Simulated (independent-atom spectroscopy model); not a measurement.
## X-ray reflectivity of Ta / GaAs

Calculated: specular X-ray reflectivity by Parratt recursion with Névot-Croce roughness and Henke factors; no beam divergence or background; θ is the grazing angle of incidence, not 2θ. Photon energy 6930.3 eV; layers from the top.

```csv
layer,density (g/cm³),thickness (nm),roughness of its top (nm)
Ta,14.33,2.25,0.16
GaAs,5.32,substrate,0.75
```

```
θ (°)  log₁₀ R
  0.1    -0.02
 0.15    -0.03
  0.2    -0.04
 0.25    -0.05
  0.3    -0.08
 0.35    -0.14
  0.4    -0.49
 0.45    -0.70
  0.5    -0.85
 0.55    -0.98
  0.6    -1.09
 0.65    -1.20
  0.7    -1.30
 0.75    -1.40
  0.8    -1.49
 0.85    -1.58
  0.9    -1.67
 0.95    -1.76
    1    -1.85
 1.05    -1.94
  1.1    -2.02
 1.15    -2.11
  1.2    -2.20
 1.25    -2.29
  1.3    -2.38
 1.35    -2.46
  1.4    -2.55
 1.45    -2.64
  1.5    -2.73
 1.55    -2.82
  1.6    -2.90
 1.65    -2.99
  1.7    -3.07
 1.75    -3.15
  1.8    -3.23
 1.85    -3.31
  1.9    -3.38
 1.95    -3.45
    2    -3.51
 2.05    -3.56
  2.1    -3.62
 2.15    -3.67
  2.2    -3.71
 2.25    -3.76
  2.3    -3.79
 2.35    -3.83
  2.4    -3.87
 2.45    -3.90
  2.5    -3.93
 2.55    -3.97
```

The reflectivity stays below one half from 0.4° on. Away from its ends the grid shows no minima deeper than 0.02 in log₁₀ R, and log₁₀ R is -4.0 at 2.55°.
